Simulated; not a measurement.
Phonons of CsCl-type AcP

Level of theory: DFT, PBEsol, scalar-relativistic, no spin polarisation; plane waves to 600 eV with PAW datasets, Gaussian smearing of 0.15 eV; PAW files: the program's generated set soft_2.

```
Ac P
1.0
     3.71447    0.00000    0.00000
     0.00000    3.71447    0.00000
     0.00000    0.00000    3.71447
Ac P
1 1
Direct
  0.00000 0.00000 0.00000
  0.50000 0.50000 0.50000
```

This is a trial structure made by placing the elements on a prototype's sites, so it needn't be the stable form.

Force constants come from finite displacements in a 2×2×2 supercell (the unit cell's 10×10×10 k-mesh, folded to it); the long-range dipole term is not included. Masses typed (u): Ac 227.0. Points in reciprocal vectors of this cell: Γ = (0.000, 0.000, 0.000), X = (0.000, 0.500, 0.000), M = (0.500, 0.500, 0.000), R = (0.500, 0.500, 0.500).

Task: Is the structure dynamically stable along this path, and where does the spectrum end?

Result: No: a branch is imaginary, down to 52i cm⁻¹ at M. The highest frequency is 269 cm⁻¹, at X. Points that don't fit the supercell are interpolated.

Frequencies at the named points (cm⁻¹, imaginary ones negative):
| point | ω (cm⁻¹) |
| --- | --- |
| Γ | 0 0 0 98 98 98 |
| X | -36 -36 104 169 169 269 |
| M | -52 60 88 88 219 219 |
| R | 85 85 85 228 228 228 |

The crystal is a metal or nearly so; low and unstable modes depend on mesh and smearing.

Cost: 2.3 min on 4 threads of AMD EPYC 7R43 64-Core Processor (Zen 3) (shared host), peak memory 3.3 GiB.

Scalar-relativistic only: spin–orbit splittings of the heavy atoms' levels are missing.
